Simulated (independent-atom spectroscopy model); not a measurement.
# Data sheet for YNb₆Sn₆ from an independent-atom model

Density 8.293 g/cm³ (from a cell in the Crystallography Open Database); formula mass 1360 g/mol; mass fractions Y 6.5 %, Nb 41.0 %, Sn 52.4 %.

**X-ray optical constants.** Computed refractive index n = 1 − δ + iβ (Henke tables, independent atoms, no near-edge structure). The attenuation length counts photoabsorption alone, and no critical angle is given where β exceeds 0.3 δ.

```
hν (eV)          δ          β  attenuation length (μm)  critical angle (°)
    129  3.630e-02  9.012e-03                   0.0849                15.4
  183.3  1.228e-02  2.653e-03                    0.203                8.98
    255  4.773e-03  4.776e-03                   0.0810                   –
    277  4.535e-03  4.949e-03                   0.0720                   –
  524.9  1.786e-03  2.444e-03                   0.0769                   –
 6930.3  3.081e-05  3.408e-06                     4.18               0.450
12398.4  9.540e-06  3.891e-07                     20.5               0.250
```

The total electron density is 2.15 per Å³.

**Electron-excited X-ray lines.** Simulated for a thin foil from relativistic binary-encounter-Bethe cross sections with tabulated yields, Coster-Kronig feeding and branching; no absorption or detector response. Only a fixed set of main lines is modelled (Kα, Kβ; from Sc Lℓ, Lη, Lα, Lβ1-4,6,15, Lγ1-3; from Gd Mα and Mβ, which are rough), and Siegbahn partners within 80 eV are merged at their weighted mean. Lines under 0.5 % are left out.

Conditions: 100 keV beam, spectrum up to 20 keV.

Peaks as energy (keV) (assignment, relative intensity): 1.686 (Y Lℓ, 0.63), 1.902 (Nb Lℓ, 3.8), 1.922 (Y Lα1,2, 16.0), 1.996 (Y Lβ1, 6.8), 1.996 (Nb Lη, 1.1), 2.068 (Y Lβ3,4, 1.0), 2.166 (Nb Lα1,2, 100.0), 2.257 (Nb Lβ1, 35.8), 2.312 (Nb Lβ6, 0.64), 2.329 (Nb Lβ3,4, 8.1), 2.367 (Nb Lβ2,15, 2.4), 2.462 (Nb Lγ1, 0.89), 2.664 (Nb Lγ2,3, 1.2), 3.045 (Sn Lℓ, 3.3), 3.272 (Sn Lη, 1.1), 3.443 (Sn Lα1,2, 87.3), 3.663 (Sn Lβ1, 36.8), 3.734 (Sn Lβ3,4, 15.3), 3.792 (Sn Lβ6, 0.66), 3.905 (Sn Lβ2,15, 10.3), 4.132 (Sn Lγ1, 4.4), 4.376 (Sn Lγ2,3, 3.0), 14.933 (Y Kα1,2, 7.1), 16.521 (Nb Kα2, 12.7), 16.615 (Nb Kα1, 24.2), 16.734 (Y Kβ1,3, 1.1), 18.617 (Nb Kβ1,3, 6.1), 18.952 (Nb Kβ2, 0.90).

**Photoelectron survey.** Simulated without chemical shifts from Dirac-Slater cross sections, dipole angular factors and TPP-2M paths; analyser transmission is flat. The TPP-2M gap parameter is set to 0, which shortens the paths if the solid is an insulator. Listed are full shells bound by more than 14 eV, with kinetic energy above 150 eV and area above 1 % of the strongest (a doublet is listed only if both partners pass the cuts on binding and kinetic energy, and then whole if its stronger partner passes 1 %); Auger lines and the 2s levels of N, O and F are left out, and shallow levels are bands in real solids.

Conditions: photon energy 1486.7 eV, 45° between source and analyser.

```csv
binding energy (eV),assignment,relative intensity
23.9,Sn 4d5/2,14.3
24.9,Sn 4d3/2,9.9
30.8,Nb 4p3/2,6.5
32.6,Nb 4p1/2,3.4
56.4,Nb 4s,3.2
83.6,Sn 4p,21.9
137.1,Sn 4s,6.1
155.8,Y 3d5/2,5.0
157.7,Y 3d3/2,3.4
202.3,Nb 3d5/2,40.0
205.0,Nb 3d3/2,27.4
298.8,Y 3p3/2,5.8
310.6,Y 3p1/2,3.0
360.6,Nb 3p3/2,39.3
376.1,Nb 3p1/2,20.0
392.0,Y 3s,2.2
466.6,Nb 3s,14.0
484.9,Sn 3d5/2,100.0
493.2,Sn 3d3/2,68.6
714.6,Sn 3p3/2,51.0
756.5,Sn 3p1/2,24.0
884.7,Sn 3s,14.1
```

**Core-loss edges.** Calculated core-loss signals from Born partial cross sections, each subshell integrated from its own tabulated edge; fine structure, white lines and giant resonances are missing. Listed are K, p, d and f edges from 35 to 3200 eV; where a pair is split by more than 0.35 of the window only the lower edge is given, and overlap of windows is ignored.

Conditions: 200 keV beam, collection semi-angle 50 mrad, window 100 eV.

```
edge (eV)  assignment  relative intensity  cross section (b)
       84     Sn N2,3               100.0              38000
      156      Y M4,5                23.7              54000
      202     Nb M4,5                99.5              37800
      299      Y M2,3                 2.9               6660
      361     Nb M2,3                13.7               5200
      485     Sn M4,5                37.5              14200
      715       Sn M3                 3.5               1320
     2080        Y L3                0.10                236
     2371       Nb L3                0.45                171
```
